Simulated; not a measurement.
Here is the system:

Mg:
```
Mg
1.0
    1.57005     0.90647     7.60683
   -1.57005     0.90647     7.60683
    0.00000    -1.81294     7.60683
Mg
3
Direct
  0.00000   0.00000   0.00000
  0.22204   0.22204   0.22204
  0.77796   0.77796   0.77796
```

This is the LDA-relaxed structure. x, y and z are the axes in which the lattice vectors are written.

### Question
All from LDA (plane waves, PAW), unless another level is named. Predict the bulk modulus (Birch–Murnaghan fit).

### Answer
39.5 GPa.

### Question
Next, the highest zone-centre frequency?

### Answer
225 cm⁻¹.

### Question
What about the elastic constants (relaxed ions, GPa)?

### Answer
C11 = 66.9, C12 = 28.3, C13 = 23.2, C14 = -0.1, C33 = 72.9, C44 = 20.3.

Space group R-3m (9R (Sm type)). The workflow started from a Materials Project entry (that database holds measured and hypothetical structures alike); the Crystallography Open Database copy checked does not list it. It is not the phase usual at ambient conditions (space group No. 194). The LDA relaxation kept the symmetry of its start; whether a distortion lowers the energy is not shown. As this level gives no gap, shear constants depend on the k-mesh and smearing (Fermi–Dirac, 0.1 eV here). As this level gives no gap, phonon frequencies hold no LO–TO term and depend on the k-mesh and smearing (Fermi–Dirac, 0.1 eV here).

Potentials: the earlier of the program's two PAW sets. The files were generated under PBE; for other functionals the program regenerates the frozen cores, and for LDA and PBEsol the local potential too.
